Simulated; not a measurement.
Input:

Input:
```yaml
crystal:
  lattice:
    - [0.0, 3.9233633387, 3.9233633387]
    - [3.9233633387, 0.0, 3.9233633387]
    - [3.9233633387, 3.9233633387, 0.0]
  atoms:
    - { symbol: Na, position: [0.75, 0.75, 0.75] }
    - { symbol: Na, position: [0.5, 0.5, 0.5] }
    - { symbol: Au, position: [0.125, 0.625, 0.125] }
    - { symbol: Au, position: [0.125, 0.125, 0.125] }
    - { symbol: Au, position: [0.625, 0.125, 0.125] }
    - { symbol: Au, position: [0.125, 0.125, 0.625] }
kpoints:
  mp_grid: { grid: [9, 9, 9] }
hamiltonian:
  xc: r2scan
  pseudopotentials: { kind: paw }
scf:
  occupations: { method: gaussian, width: 0.1 }
relax:
  f_tol: 0.01
  max_steps: 60
  cell: { stress_tol: 0.008 }
output: { eigenvalues: true }
```

Output (shortened):

```
Pseudopotential: Na, paw, valence charge 9
Pseudopotential: Au, paw, valence charge 19
Functional definition: r2SCAN
Crystal: 6 atoms, lattice volume = 120.783 Å³
Basis set: ecut = 500 eV, 3119 PW (Γ), exchange–correlation on 180×180×180 points (64 copies of the dense FFT grid, shifted against one another)
Bands: 57, of which v1, the nominal top of the filled ones, is band 47 counted from 1 (46 counted from 0)
Symmetry: 48 space group operations
Space group: Fd-3m (ITA 227), of the structure as read, at distance tolerance 4.9e-5 Å
k-points: 35 of 729
SCF iter   1: F=—  HF=-55633.590418 eV  |F-HF|=—  |Δ(HF+E_count)|=         —  Δρ=1.18e-2  dr2=1.84e-1  dr2_τ=3.69e-2  ethr=1.77e-3  ⟨swp⟩=6.3  Hψ=7074  notcnv=0  defer=45
preconditioner: auto → LDOS
SCF iter   2: F=—  HF=-55633.613505 eV  |F-HF|=—  |Δ(HF+E_count)|=   2.31e-2  Δρ=1.14e-2  dr2=1.30e-1  dr2_τ=2.09e-2  ethr=1.95e-4  ⟨swp⟩=2.1  Hψ=3959  notcnv=0  defer=153
SCF iter   3: F=—  HF=-55633.575406 eV  |F-HF|=—  |Δ(HF+E_count)|=   3.81e-2  Δρ=1.05e-3  dr2=3.32e-3  dr2_τ=1.25e-4  ethr=1.39e-4  ⟨swp⟩=2.6  Hψ=3360  notcnv=0  defer=153
SCF iter   4: F=—  HF=-55633.575095 eV  |F-HF|=—  |Δ(HF+E_count)|=   3.10e-4  Δρ=4.20e-4  dr2=1.48e-4  dr2_τ=1.04e-5  ethr=3.53e-6  ⟨swp⟩=2.0  Hψ=2813  notcnv=0  defer=153
SCF iter   5: F=—  HF=-55633.575071 eV  |F-HF|=—  |Δ(HF+E_count)|=   2.41e-5  Δρ=1.05e-4  dr2=8.04e-6  dr2_τ=8.78e-7  ethr=1.57e-7  ⟨swp⟩=2.0  Hψ=2930  notcnv=0  defer=153
SCF iter   6: F=—  HF=-55633.575221 eV  |F-HF|=—  |Δ(HF+E_count)|=   1.50e-4  Δρ=1.50e-5  dr2=3.33e-7  dr2_τ=1.61e-8  ethr=8.55e-9  ⟨swp⟩=2.0  Hψ=2899  notcnv=0  defer=153
SCF iter   7: F=-55633.575221 eV  HF=-55633.575221 eV  |F-HF|=7.36e-9  |Δ(HF+E_count)|=   2.90e-7  Δρ=2.77e-6  dr2=7.29e-9  dr2_τ=8.86e-10  ethr=1.06e-10  ⟨swp⟩=10.6  Hψ=9279  notcnv=0
SCF 1 converged in 7 iterations: F = -55633.575221 eV  dr2 = 7.29e-9
relax step   1: F+E_penalty+E_count = -55633.57522127 eV  Δ(F+E_penalty+E_count) = +0.000e0 eV  max|allowed force component| = 6.361e-18 eV/Å  Δτ_max = 0.0000 Å  P = +0.133 GPa  Ω = 120.783 Å³  (7 SCF iters, dr2 threshold 1.00e-7 eV, accepted)
Crystal: 6 atoms, lattice volume = 121.094 Å³
iter 1 solved again at ethr=1.67e-7 eV; its pass at ethr=3.10e-3 eV (dr2=1.57e-4 eV) is discarded
SCF iter   1: F=—  HF=-55633.574031 eV  |F-HF|=—  |Δ(HF+E_count)|=         —  Δρ=3.57e-4  dr2=2.47e-4  dr2_τ=7.64e-4  ethr=1.67e-7  ⟨swp⟩=2.2  Hψ=7664  notcnv=0
preconditioner: auto → LDOS
SCF iter   2: F=—  HF=-55633.575078 eV  |F-HF|=—  |Δ(HF+E_count)|=   1.05e-3  Δρ=4.19e-4  dr2=1.94e-4  dr2_τ=2.85e-5  ethr=1.67e-7  ⟨swp⟩=2.0  Hψ=3484  notcnv=0
SCF iter   3: F=—  HF=-55633.575037 eV  |F-HF|=—  |Δ(HF+E_count)|=   4.16e-5  Δρ=7.86e-5  dr2=6.92e-6  dr2_τ=6.60e-7  ethr=1.67e-7  ⟨swp⟩=2.0  Hψ=2787  notcnv=0
SCF iter   4: F=—  HF=-55633.575179 eV  |F-HF|=—  |Δ(HF+E_count)|=   1.42e-4  Δρ=1.45e-5  dr2=3.47e-7  dr2_τ=1.98e-8  ethr=7.36e-9  ⟨swp⟩=2.0  Hψ=3632  notcnv=0
SCF iter   5: F=-55633.575179 eV  HF=-55633.575179 eV  |F-HF|=5.55e-9  |Δ(HF+E_count)|=   4.18e-8  Δρ=2.76e-6  dr2=8.02e-9  dr2_τ=3.87e-10  ethr=4.73e-11  ⟨swp⟩=5.3  Hψ=7017  notcnv=0
SCF 2 converged in 5 iterations: F = -55633.575179 eV  dr2 = 8.02e-9
relax step   2: F+E_penalty+E_count = -55633.57517860 eV  Δ(F+E_penalty+E_count) = +4.267e-5 eV  max|allowed force component| = 3.893e-17 eV/Å  Δτ_max = 0.0000 Å  P = -0.082 GPa  Ω = 121.094 Å³  energy of the carried Pulay correction = -9.240e-5 eV  (5 SCF …
Crystal: 6 atoms, lattice volume = 120.976 Å³
iter 1 solved again at ethr=2.37e-8 eV; its pass at ethr=3.10e-3 eV (dr2=2.23e-5 eV) is discarded
SCF iter   1: F=—  HF=-55633.574946 eV  |F-HF|=—  |Δ(HF+E_count)|=         —  Δρ=1.34e-4  dr2=3.48e-5  dr2_τ=1.10e-4  ethr=2.37e-8  ⟨swp⟩=2.1  Hψ=7670  notcnv=0
preconditioner: auto → LDOS
SCF iter   2: F=—  HF=-55633.575102 eV  |F-HF|=—  |Δ(HF+E_count)|=   1.56e-4  Δρ=1.56e-4  dr2=2.68e-5  dr2_τ=3.95e-6  ethr=2.37e-8  ⟨swp⟩=2.0  Hψ=3481  notcnv=0
SCF iter   3: F=—  HF=-55633.575109 eV  |F-HF|=—  |Δ(HF+E_count)|=   6.46e-6  Δρ=1.39e-5  dr2=4.82e-7  dr2_τ=5.36e-8  ethr=2.37e-8  ⟨swp⟩=2.0  Hψ=2792  notcnv=0
SCF iter   4: F=—  HF=-55633.575244 eV  |F-HF|=—  |Δ(HF+E_count)|=   1.35e-4  Δρ=5.46e-6  dr2=5.55e-8  dr2_τ=2.59e-9  ethr=5.13e-10  ⟨swp⟩=2.8  Hψ=3456  notcnv=0
SCF iter   5: F=-55633.575244 eV  HF=-55633.575244 eV  |F-HF|=7.42e-10  |Δ(HF+E_count)|=   8.88e-9  Δρ=1.12e-6  dr2=1.05e-9  dr2_τ=6.65e-11  ethr=1.77e-11  ⟨swp⟩=4.1  Hψ=6202  notcnv=0
SCF 3 converged in 5 iterations: F = -55633.575244 eV  dr2 = 1.05e-9
relax step   3: F+E_penalty+E_count = -55633.57524395 eV  Δ(F+E_penalty+E_count) = -6.535e-5 eV  max|allowed force component| = 2.930e-17 eV/Å  Δτ_max = 0.0000 Å  P =  0.000 GPa  Ω = 120.976 Å³  energy of the carried Pulay correction = -5.730e-5 eV  (5 SCF …
Crystal: 6 atoms, lattice volume = 120.976 Å³
iter 1 solved again at ethr=7.34e-8 eV; its pass at ethr=3.10e-3 eV (dr2=6.90e-5 eV) is discarded
SCF iter   1: F=—  HF=-55633.571347 eV  |F-HF|=—  |Δ(HF+E_count)|=         —  Δρ=6.05e-4  dr2=8.43e-6  dr2_τ=5.89e-8  ethr=7.34e-8  ⟨swp⟩=3.4  Hψ=11817  notcnv=0
preconditioner: auto → LDOS
SCF iter   2: F=—  HF=-55633.575331 eV  |F-HF|=—  |Δ(HF+E_count)|=   3.98e-3  Δρ=2.35e-5  dr2=7.27e-7  dr2_τ=6.83e-8  ethr=8.97e-9  ⟨swp⟩=2.5  Hψ=3097  notcnv=0
SCF iter   3: F=—  HF=-55633.575331 eV  |F-HF|=—  |Δ(HF+E_count)|=   2.42e-8  Δρ=1.09e-5  dr2=1.15e-7  dr2_τ=2.22e-8  ethr=7.73e-10  ⟨swp⟩=2.0  Hψ=2796  notcnv=0
SCF iter   4: F=—  HF=-55633.575332 eV  |F-HF|=—  |Δ(HF+E_count)|=   1.12e-7  Δρ=5.54e-6  dr2=4.28e-8  dr2_τ=5.15e-9  ethr=1.22e-10  ⟨swp⟩=2.0  Hψ=3495  notcnv=0
SCF iter   5: F=—  HF=-55633.575332 eV  |F-HF|=—  |Δ(HF+E_count)|=   8.79e-9  Δρ=2.04e-6  dr2=6.14e-9  dr2_τ=7.84e-11  ethr=4.55e-11  ⟨swp⟩=2.1  Hψ=2703  notcnv=0
SCF iter   6: F=—  HF=-55633.575332 eV  |F-HF|=—  |Δ(HF+E_count)|=  7.28e-11  Δρ=3.80e-7  dr2=2.27e-10  dr2_τ=3.51e-12  ethr=6.53e-12  ⟨swp⟩=2.0  Hψ=2787  notcnv=0
SCF iter   7: F=—  HF=-55633.575332 eV  |F-HF|=—  |Δ(HF+E_count)|=  1.46e-11  Δρ=4.90e-8  dr2=2.52e-12  dr2_τ=1.08e-13  ethr=1.00e-12  ⟨swp⟩=2.0  Hψ=2250  notcnv=0
SCF iter   8: F=-55633.575332 eV  HF=-55633.575332 eV  |F-HF|=1.46e-11  |Δ(HF+E_count)|=  4.37e-11  Δρ=1.24e-8  dr2=7.88e-14  dr2_τ=2.63e-14  ethr=1.00e-12  ⟨swp⟩=5.1  Hψ=7677  notcnv=0
SCF 4 converged in 8 iterations: F = -55633.575332 eV  dr2 = 7.88e-14
relax step   4: F+E_penalty+E_count = -55633.57533157 eV  Δ(F+E_penalty+E_count) = -8.762e-5 eV  max|allowed force component| = 2.853e-17 eV/Å  Δτ_max = 0.0000 Å  P = +0.000 GPa  Ω = 120.976 Å³  stress off target by 2.69e-4 GPa  SCF on the basis re-selected …
basis re-selected at this cell: Δ(F+E_penalty+E_count) = -8.762e-5 eV, ΔP = +0.001 GPa vs the last step
the relaxation is at rest under the 48 symmetry operations that the run kept from its start: a minimum is not shown …
SCF converged after 8 iterations
Free energy (F): -55633.575332 eV
Harris-Foulkes:  -55633.575332 eV  (|F-HF|=1.46e-11)
Internal energy: -55633.564540 eV  (E = F + TS)
E sigma→0 (E₀):  -55633.569936 eV
Entropy (-TS):   -0.010792 eV (-1.799 meV/atom)
Fermi energy:    12.642444 eV
--- Per-component energies (eV) ---
  E_band       = -1799.100248
  E_kinetic    = 2663.939705
  E_local      = -12144.065672  (includes V_loc(G=0)·N_el)
  E_nonlocal   = 529.379208
  E_hartree    = 5001.328469
  E_xc         = -947.422929
  E_vxc        = -1342.303409  (∫ρ·V_xc dr)
  E_paw        = -39457.695828  (= ΣΔE_a)
  E_vpaw       = -1604.307903  (= ΣTr[D̂ρ^β])
  E_aug_tail   = 0.002736  (compensation charges beyond the density's cutoff)
  E_vtau       = 95.598134  (kinetic-family band-sum trace: ∫τ·v_τ [+ j·A + Jᵃ·Aᵃ] dr)
  E_ewald      = -11278.272401
  E_core_change = -0.757829  (= ΣΔE_core)
  E_smearing   = -0.010792  (= −TS)
  E_closure    =  0.000000  (closes the sum)
  Σ components = -55633.575332   (vs F -55633.575332, Δ=0.00e0)
  [band-id]    e_kinetic+e_local+e_nonlocal+2·e_hartree+e_vxc+e_vpaw+e_augmentation_tail+e_vtau = -1799.100262   (vs E_band -1799.100248, Δ=-1.38e-5)
--- Forces (eV/Å), atoms counted from 1 ---
  atom   1  Na     0.00000000     0.00000000     0.00000000
  atom   2  Na     0.00000000     0.00000000     0.00000000
  atom   3  Au     0.00000000     0.00000000     0.00000000
  atom   4  Au     0.00000000     0.00000000     0.00000000
  atom   5  Au     0.00000000     0.00000000     0.00000000
  atom   6  Au     0.00000000     0.00000000     0.00000000
  max |Σ_I F_I| component: 9.25e-18 eV/Å
--- Stress (GPa, compression-positive) ---
        0.000269       0.000000       0.000000
        0.000000       0.000269       0.000000
        0.000000       0.000000       0.000269
  P = ⅓ Tr σ = 0.0003 GPa (0.003 kbar)
--- Band table (eV; the first three rows and the last of 35) ---
  k-point 0: bands = ["-95.0852", "-95.0690", "-95.0690", "-95.0690", "-46.1951", "-46.0051", "-46.0051", "-46.0051", "-45.9320", "-45.9320", "-45.8376", "-45.8376", "-45.8376", "-45.8259", "-45.8259", "-45.8259", "-42.0392", "-42.0351", "-12.4724", …
  k-point 1: bands = ["-95.0848", "-95.0693", "-95.0690", "-95.0690", "-46.1891", "-46.0045", "-46.0026", "-46.0026", "-45.9306", "-45.9306", "-45.8444", "-45.8391", "-45.8391", "-45.8284", "-45.8284", "-45.8259", "-42.0391", "-42.0352", "-12.4727", …
  k-point 2: bands = ["-95.0838", "-95.0703", "-95.0690", "-95.0690", "-46.1730", "-46.0023", "-45.9962", "-45.9962", "-45.9260", "-45.9260", "-45.8633", "-45.8468", "-45.8468", "-45.8319", "-45.8319", "-45.8259", "-42.0388", "-42.0355", "-12.4734", …
  k-point 34: bands = ["-95.0782", "-95.0760", "-95.0690", "-95.0690", "-46.0861", "-46.0537", "-45.9572", "-45.9563", "-45.9179", "-45.9102", "-45.8955", "-45.8864", "-45.8650", "-45.8505", "-45.8467", "-45.8439", "-42.0374", "-42.0369", "-12.4783", …
--- Relaxed structure (3 steps of the walk, 3 accepted, 1 SCFs on fresh bases) ---
  F+E_penalty+E_count = -55633.57533157 eV   max|allowed force component| = 2.853e-17 eV/Å   (the final SCF, on the basis selected at the relaxed cell)
  cell:  # Å, volume = 120.9758 Å³
    - [0.0, 3.92545016960975, 3.92545016960975]
    - [3.92545016960975, 0.0, 3.92545016960975]
    - [3.92545016960975, 3.92545016960975, 0.0]
  atoms:
    - { symbol: Na, position: [0.75, 0.75, 0.75] }
    - { symbol: Na, position: [0.5, 0.5, 0.5] }
    - { symbol: Au, position: [0.125, 0.625, 0.125] }
    - { symbol: Au, position: [0.125, 0.125, 0.125] }
    - { symbol: Au, position: [0.625, 0.125, 0.125] }
    - { symbol: Au, position: [0.125, 0.125, 0.625] }
```

Cost: very roughly 70 core-seconds on shared cores.

The workflow started from a Materials Project entry (that database holds measured and hypothetical structures alike); the Crystallography Open Database files this formula in space group No. 227, but the cells were not matched. Whether it is the stable phase at ambient conditions was not checked. The cell was relaxed with r²SCAN under the symmetry of its start; whether a distortion lowers the energy is not shown. Spin–orbit coupling is left out wherever it is not named.

Potentials: the later of the program's two PAW sets.

The program is a plane-wave DFT code.
